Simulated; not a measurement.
HfGeN$_{4}$Si:
```
CELL_PARAMETERS angstrom
      3.07844     0.00000     0.00000
     -1.53922     2.66601     0.00000
      0.00000     0.00000    40.00000
ATOMIC_POSITIONS crystal
  N  0.66667 0.33333 0.41257
  Si 0.00000 0.00000 0.42388
  N  0.00000 0.00000 0.46740
  Hf 0.33333 0.66667 0.49727
  N  0.66667 0.33333 0.52689
  Ge 0.66667 0.33333 0.57317
  N  0.00000 0.00000 0.58743
```
The layer is periodic in x and y and isolated along z.

Relaxed with r²SCAN+D4. Special points in fractions of this cell's reciprocal vectors: Γ (0.000, 0.000, 0.000); M (0.500, 0.000, 0.000); K (0.333, 0.333, 0.000).

Task: List the band energies nearest the valence-band maximum at these points for the unnamed program at the r²SCAN+D4 level (PAW).

Result: In eV from the valence-band maximum; about four levels below and three above (degenerate sets whole), none deeper than 8.9 eV; points with the same levels are listed once.

```csv
k,below,above
Γ,-2.23 -2.23 -1.14 0.00 0.00,2.46 3.96 4.38 4.38
M,-2.57 -1.57 -0.61 -0.59,1.68 3.95 4.58
K,-3.29 -1.41 -1.39 -0.87,4.97 5.08 5.38
```

Space group P3m1 (Janus MA2Z4-type). The layer was typed in or built on a layer type; whether it exists free-standing was not checked. The r²SCAN+D4 relaxation kept the symmetry of its start; whether a distortion lowers the energy is not shown. No spin polarisation was allowed. Spin–orbit coupling is left out wherever it is not named.

Potentials: the later of the program's two PAW sets.
